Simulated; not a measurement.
## Polymorphs of CsDyPt

The calculation used DFT PBE, scalar-relativistic, plane waves, PAW, and for the lanthanide a 4f-in-core norm-conserving potential. All cells share a 630 eV cutoff and Γ-centred k meshes spaced at most about 0.3 Å⁻¹ (about 0.25 or finer for metals, 2π included). No spin polarisation.

Formation energies are uncorrected and refer to the elements' standard structures at the same level.

These are static total energies at zero pressure. Larger cells and other orderings weren't all tried, so the list isn't exhaustive. Spin–orbit coupling, which can matter for Pt, is left out.

Invented guesses were relaxed alike, and ends that match in structure were merged. ΔE counts from the first row. Coordination counts all near atoms (those within 1.25 times the shortest distance at each site; a plus sign parts nearer from farther groups). The ends were matched against large subsets of the Crystallography Open Database and the Materials Project, so a missing match doesn't prove that a structure is unreported.

| # | reached from | type and space group | atoms | Å³/atom | coordination | ΔE (meV/atom) | gap on mesh (eV) | in databases |
| --- | --- | --- | --- | --- | --- | --- | --- | --- |
| 1 | random cell | P4/mmm (No. 123) | 3 | 43.2 | Cs 4, Dy 2, Pt 2 | 0 | 0.00 | no match |
| 2 | NdCuSi type (P-6m2) | P-6m2 (No. 187) | 3 | 27.7 | Cs 11, Dy 14, Pt 11 | 323 | 0.00 | no match |
| 3 | random cell | P-6m2 (No. 187) | 3 | 74.7 | Cs 3+6, Dy 2, Pt 2 | 493 | 0.00 | no match |
| 4 | LiNiN type (P-6m2) | P-6m2 (No. 187) | 3 | 41.0 | Cs 2+3, Dy 3, Pt 2 | 1841 | 0.00 | no match |

The lowest: Space group P4/mmm (No. 123), tetragonal, a = 4.926 Å, c = 5.347 Å. Around Cs lie 4 Pt at 3.48 Å, 8 Dy at 4.39 Å, 4 Cs at 4.93 Å and 2 Cs at 5.35 Å; around Dy lie 2 Pt at 2.67 Å and 8 Cs at 4.39 Å; Pt has 2 Dy at 2.67 Å and 4 Cs at 3.48 Å. Its energy over the elements is +0.19 eV/atom. It can't be a ground state, since the elements alone are lower. An observed structure of this formula, if there is one, may be missing.

```xyz
3
Lattice="4.9259 0.0000 0.0000 0.0000 4.9259 0.0000 0.0000 0.0000 5.3471" Properties=species:S:1:pos:R:3 pbc="T T T"
Cs    0.0000    0.0000    0.0000
Dy    2.4629    2.4629    2.6736
Pt    2.4629    2.4629    0.0000
```

The second: Space group P-6m2 (No. 187), hexagonal, a = 5.333 Å, c = 3.371 Å. Around Cs lie 3 Pt at 3.08 Å, 2 Cs at 3.37 Å, 6 Dy at 3.51 Å, 6 Pt at 4.57 Å and 6 Cs at 5.33 Å; around Dy lie 2 Dy at 3.37 Å, 6 Pt at 3.51 Å and 6 Cs at 3.51 Å; around Pt lie 3 Cs at 3.08 Å, 2 Pt at 3.37 Å and 6 Dy at 3.51 Å. Counting all near atoms, the first has Cs 4, Dy 2, Pt 2 and the second has Cs 11, Dy 14, Pt 11. Cells relaxed within their symmetry can be saddle points.

```
Cs Dy Pt
1.0
     5.33278    0.00000    0.00000
    -2.66639    4.61832    0.00000
     0.00000    0.00000    3.37149
Cs Dy Pt
1 1 1
Direct
  0.00000 0.00000 0.50000
  0.33333 0.66667 0.00000
  0.66667 0.33333 0.50000
```

Some types were kept out of the candidates beforehand, so the set may lack a known form.

The lanthanide is trivalent by construction, without f bands, f moments or other valences. The reference runs of the other elements, and any phases without the lanthanide, used 420 eV, which shifts energies against them by under 10 meV/atom. The lanthanide's reference is the lowest of its hcp, dhcp and fcc cells.
